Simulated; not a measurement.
Input file for the program:

Input:
```yaml
crystal:
  lattice:
    - [1.8953892159, 1.094303474, 6.9940256881]
    - [-1.8953892159, 1.094303474, 6.9940256881]
    - [0.0, -2.1886069481, 6.9940256881]
  atoms:
    - { symbol: Ga, position: [0.9729073256, 0.9729073256, 0.9729073256] }
    - { symbol: N, position: [0.8799789798, 0.8799789798, 0.8799789798] }
    - { symbol: Sn, position: [0.5180388569, 0.5180388569, 0.5180388569] }
    - { symbol: Sn, position: [0.3790418377, 0.3790418377, 0.3790418377] }
kpoints:
  mp_grid: { grid: [13, 13, 13] }
basis: { xc_grid: 2 }
hamiltonian:
  xc: pbesol
  pseudopotentials: { paw: { folder: ./paw }, kind: paw }
scf:
  occupations: { method: gaussian, width: 0.05 }
relax:
  f_tol: 0.002
  max_steps: 60
  cell: { stress_tol: 0.008 }
output: { eigenvalues: true }
```

Output (shortened):

```
basis.fft_grid_basis auto: the FFT boxes are laid along the combinations [[1, 0, -1], [0, 1, -1], [0, 0, 1]] of the cell's own vectors, 3.791, 3.791 and 7.328 …
Pseudopotential: Ga, paw, valence charge 13
Pseudopotential: N, paw, valence charge 5
Pseudopotential: Sn, paw, valence charge 14
Functional definition: PBEsol
Crystal: 4 atoms, lattice volume = 87.039 Å³
Basis set: ecut = 420 eV, 1709 PW (Γ), FFT grids on a1−a3, a2−a3, a3, exchange–correlation on 54×54×100 points (8 copies of the dense FFT grid, shifted against one another)
Bands: 28, of which v1, the nominal top of the filled ones, is band 23 counted from 1 (22 counted from 0)
Symmetry: 6 space group operations
Space group: R3m (ITA 160), of the structure as read, at distance tolerance 4.4e-5 Å
k-points: 231 of 2197 (time reversal used)
SCF 1 converged in 11 iterations: F = -16020.170232 eV  dr2 = 5.11e-8
relax step   1: F+E_penalty+E_count = -16020.17023238 eV  Δ(F+E_penalty+E_count) = +0.000e0 eV  max|allowed force component| = 1.747e-2 eV/Å  Δτ_max = 0.0000 Å  P = +0.049 GPa  Ω = 87.039 Å³  (11 SCF iters, dr2 threshold 1.00e-7 eV, accepted)
Crystal: 4 atoms, lattice volume = 87.043 Å³
SCF 2 converged in 6 iterations: F = -16020.170205 eV  dr2 = 3.04e-9
relax step   2: F+E_penalty+E_count = -16020.17020503 eV  Δ(F+E_penalty+E_count) = +2.735e-5 eV  max|allowed force component| = 3.137e-2 eV/Å  Δτ_max = 0.0033 Å  P = +0.008 GPa  Ω = 87.043 Å³  energy of the carried Pulay correction = -1.869e-6 eV  (6 SCF …
Crystal: 4 atoms, lattice volume = 87.092 Å³
SCF 3 converged in 11 iterations: F = -16020.170257 eV  dr2 = 1.96e-13
relax step   3: F+E_penalty+E_count = -16020.17025716 eV  Δ(F+E_penalty+E_count) = -2.478e-5 eV  max|allowed force component| = 4.785e-3 eV/Å  Δτ_max = 0.0011 Å  P = +0.004 GPa  Ω = 87.092 Å³  energy of the carried Pulay correction = -2.436e-5 eV  (11 SCF iters, accepted)
Crystal: 4 atoms, lattice volume = 87.120 Å³
SCF 4 converged in 6 iterations: F = -16020.170258 eV  dr2 = 2.18e-9
relax step   4: F+E_penalty+E_count = -16020.17025821 eV  Δ(F+E_penalty+E_count) = -1.053e-6 eV  max|allowed force component| = 4.372e-3 eV/Å  Δτ_max = 0.0004 Å  P = -0.014 GPa  Ω = 87.120 Å³  energy of the carried Pulay correction = -3.753e-5 eV  (6 SCF …
Crystal: 4 atoms, lattice volume = 87.137 Å³
SCF 5 converged in 7 iterations: F = -16020.170266 eV  dr2 = 2.24e-10
relax step   5: F+E_penalty+E_count = -16020.17026619 eV  Δ(F+E_penalty+E_count) = -7.978e-6 eV  max|allowed force component| = 5.776e-3 eV/Å  Δτ_max = 0.0009 Å  P = -0.017 GPa  Ω = 87.137 Å³  energy of the carried Pulay correction = -4.534e-5 eV  (7 SCF …
Crystal: 4 atoms, lattice volume = 87.121 Å³
SCF 6 converged in 7 iterations: F = -16020.170285 eV  dr2 = 9.58e-10
relax step   6: F+E_penalty+E_count = -16020.17028473 eV  Δ(F+E_penalty+E_count) = -1.854e-5 eV  max|allowed force component| = 6.359e-3 eV/Å  Δτ_max = 0.0018 Å  P = -0.006 GPa  Ω = 87.121 Å³  energy of the carried Pulay correction = -3.807e-5 eV  (7 SCF …
Crystal: 4 atoms, lattice volume = 87.121 Å³
SCF 7 converged in 6 iterations: F = -16020.170287 eV  dr2 = 1.29e-10
relax step   7: F+E_penalty+E_count = -16020.17028652 eV  Δ(F+E_penalty+E_count) = -1.788e-6 eV  max|allowed force component| = 2.119e-4 eV/Å  Δτ_max = 0.0004 Å  P = -0.001 GPa  Ω = 87.121 Å³  energy of the carried Pulay correction = -3.794e-5 eV  (6 SCF …
Crystal: 4 atoms, lattice volume = 87.121 Å³
SCF 8 converged in 7 iterations: F = -16020.170323 eV  dr2 = 6.56e-13
relax step   8: F+E_penalty+E_count = -16020.17032290 eV  Δ(F+E_penalty+E_count) = -3.639e-5 eV  max|allowed force component| = 2.405e-4 eV/Å  Δτ_max = 0.0000 Å  P = -0.001 GPa  Ω = 87.121 Å³  stress off target by 1.06e-3 GPa  SCF on the basis re-selected at …
SCF converged after 7 iterations
Free energy (F): -16020.170323 eV
Harris-Foulkes:  -16020.170323 eV  (|F-HF|=7.28e-12)
Internal energy: -16020.167504 eV  (E = F + TS)
E sigma→0 (E₀):  -16020.168913 eV
Entropy (-TS):   -0.002819 eV (-0.705 meV/atom)
Fermi energy:    9.456469 eV
--- Per-component energies (eV) ---
  E_band       = -249.085149
  E_kinetic    = 572.125669
  E_local      = -4005.135669  (includes V_loc(G=0)·N_el)
  E_nonlocal   = 236.665380
  E_hartree    = 2153.790616
  E_xc         = -370.209650
  E_vxc        = -290.519025  (∫ρ·V_xc dr)
  E_paw        = -10664.287150  (= ΣΔE_a)
  E_vpaw       = -1069.803881  (= ΣTr[D̂ρ^β])
  E_aug_tail   = 0.001142  (compensation charges beyond the density's cutoff)
  E_ewald      = -3944.578598
  E_core_change = 1.460757  (= ΣΔE_core)
  E_smearing   = -0.002819  (= −TS)
  E_closure    = 0.000000  (closes the sum)
  Σ components = -16020.170323   (vs F -16020.170323, Δ=0.00e0)
--- Forces (eV/Å), atoms counted from 1 ---
  atom   1  Ga     0.00000000     0.00000000     0.00024056
  atom   2  N      0.00000000     0.00000000     0.00014994
  atom   3  Sn     0.00000000     0.00000000    -0.00018684
  atom   4  Sn     0.00000000     0.00000000    -0.00020354
  max |Σ_I F_I| component: 1.25e-7 eV/Å
--- Stress (GPa, compression-positive) ---
       -0.000276       0.000000       0.000000
        0.000000      -0.000276       0.000000
        0.000000       0.000000      -0.001057
  P = ⅓ Tr σ = -0.0005 GPa (-0.005 kbar)
--- Band table (eV; the first three rows and the last of 231) ---
  k-point 0: bands = ["-12.6423", "-12.5665", "-12.5665", "-12.5199", "-12.5199", "-12.0694", "-12.0694", "-12.0171", "-12.0156", "-12.0156", "-6.8236", "-5.7639", "-5.7639", "-5.6858", "-5.6858", "-5.2972", "-0.7165", "1.5856", "5.8914", "6.0332", "6.0332", …
  k-point 1: bands = ["-12.6407", "-12.5688", "-12.5638", "-12.5211", "-12.5194", "-12.0699", "-12.0671", "-12.0171", "-12.0152", "-12.0148", "-6.7964", "-5.7655", "-5.7621", "-5.6883", "-5.6863", "-5.2789", "-0.6430", "1.6318", "5.1439", "5.9672", "6.7146", …
  k-point 2: bands = ["-12.6375", "-12.5742", "-12.5571", "-12.5241", "-12.5172", "-12.0715", "-12.0611", "-12.0201", "-12.0139", "-12.0092", "-6.7219", "-5.7702", "-5.7570", "-5.6950", "-5.6878", "-5.2227", "-0.4263", "1.7467", "4.3820", "5.7929", "7.0148", …
  k-point 230: bands = ["-12.6398", "-12.5687", "-12.5639", "-12.5214", "-12.5198", "-12.0699", "-12.0670", "-12.0170", "-12.0155", "-12.0148", "-6.7815", "-5.7656", "-5.7622", "-5.6885", "-5.6864", "-5.2834", "-1.0165", "3.0038", "4.1798", "5.8320", …
--- Relaxed structure (7 steps of the walk, 6 accepted, 1 SCFs on fresh bases) ---
  F+E_penalty+E_count = -16020.17032290 eV   max|allowed force component| = 2.405e-4 eV/Å   (the final SCF, on the basis selected at the relaxed cell)
  cell:  # Å, volume = 87.1207 Å³
    - [1.899071767366932, 1.0964295960830996, 6.973454809596818]
    - [-1.899071767366932, 1.0964295960830996, 6.973454809596818]
    - [-2.583928230763632e-19, -2.1928591922160514, 6.97345480958898]
  atoms:
    - { symbol: Ga, position: [0.9730369934546838, 0.9730369934546838, 0.973036993454684] }
    - { symbol: N, position: [0.8798730781966264, 0.8798730781966264, 0.8798730781966266] }
    - { symbol: Sn, position: [0.5181109814844681, 0.5181109814844681, 0.5181109814844683] }
    - { symbol: Sn, position: [0.3789459468642214, 0.3789459468642214, 0.3789459468642215] }
```

Cost: about 6 core-minutes (a rough figure) on shared cores.

The start of the workflow was typed in or built on a structure type; neither database checked (COD, Materials Project) lists it. Whether it is the stable phase at ambient conditions was not checked. The PBEsol relaxation kept the symmetry of its start; whether a distortion lowers the energy is not shown. Its formation energy is positive at this level, so the cell may be metastable or incomplete. Spin–orbit coupling is left out wherever it is not named.

Potentials: the earlier of the program's two PAW sets. The files were generated under PBE; for other functionals the program regenerates the frozen cores, and for LDA and PBEsol the local potential too.

The program is a plane-wave DFT code.
